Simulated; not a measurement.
Data:

Ti$_{2}$N:
```xyz
6
Lattice="-2.0732 2.0732 4.4369 2.0732 -2.0732 4.4369 2.0732 2.0732 -4.4369" Properties=species:S:1:pos:R:3 pbc="T T T"
Ti     0.0000     2.0732     4.2682
Ti     0.0000     0.0000     2.0498
Ti     0.0000     0.0000     6.8240
Ti     0.0000     2.0732     0.1687
N      0.0000     2.0732     2.2184
N      0.0000     0.0000     0.0000
```

This is the PBE-relaxed structure.

Task: All from PBE (plane waves, PAW), unless another level is named. Give the highest zone-centre frequency.

Result: 623 cm⁻¹.

Task: And the bulk modulus (Birch–Murnaghan fit)?

Result: 176 GPa.

Space group I4_1/amd (anti-anatase). The workflow started from a Materials Project entry (that database holds measured and hypothetical structures alike); the Crystallography Open Database files this formula in space group No. 141, but the cells were not matched. Whether it is the stable phase at ambient conditions was not checked. The PBE relaxation kept the symmetry of its start; of distortions, only those at the zone centre were tested. The run is not spin-polarised. As this level gives no gap, phonon frequencies hold no LO–TO term and depend on the k-mesh and smearing (Fermi–Dirac, 0.1 eV here).

Potentials: the later of the program's two PAW sets.
